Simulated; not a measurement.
SnMo$_{2}$C in space group P6_3/mmc (No. 194; Sn on 2d, Mo on 4f, C on 2a) at seven volumes, the unnamed program at the PBEsol level (PAW), shape and atoms relaxed at each. One row is withheld.

```json
[
 {"V (Å³/atom)": "13.138", "P (GPa)": "23.85"},
 {"V (Å³/atom)": "13.571", "P (GPa)": "?"},
 {"V (Å³/atom)": "14.004", "P (GPa)": "6.64"},
 {"V (Å³/atom)": "14.438", "P (GPa)": "0.00"},
 {"V (Å³/atom)": "14.871", "P (GPa)": "-5.54"},
 {"V (Å³/atom)": "15.304", "P (GPa)": "-10.13"},
 {"V (Å³/atom)": "15.737", "P (GPa)": "-13.86"}
]
```

Problem. Fit the shown pressures and predict the withheld one.

Solution. P = (3/2)B₀(x^(7/2) − x^(5/2))[1 + (3/4)(B′ − 4)(x − 1)] with x = (V₀/V)^(2/3). Least squares on the six rows gives V₀ = 14.438 Å³/atom, B₀ = 200 GPa, B′ = 4.98. At V = 13.571, x = 1.0421 and P = 14.45 GPa. The run itself gave 14.56 GPa.

The start of the workflow was typed in or built on a structure type; neither database checked (COD, Materials Project) lists it. Whether it is the stable phase at ambient conditions was not checked. Symmetry was held in the PBEsol relaxation; its stability against distortions is not shown here. No spin polarisation was allowed. Spin–orbit coupling is left out wherever it is not named.

Potentials: the earlier of the program's two PAW sets. The files were generated under PBE; for other functionals the program regenerates the frozen cores, and for LDA and PBEsol the local potential too.
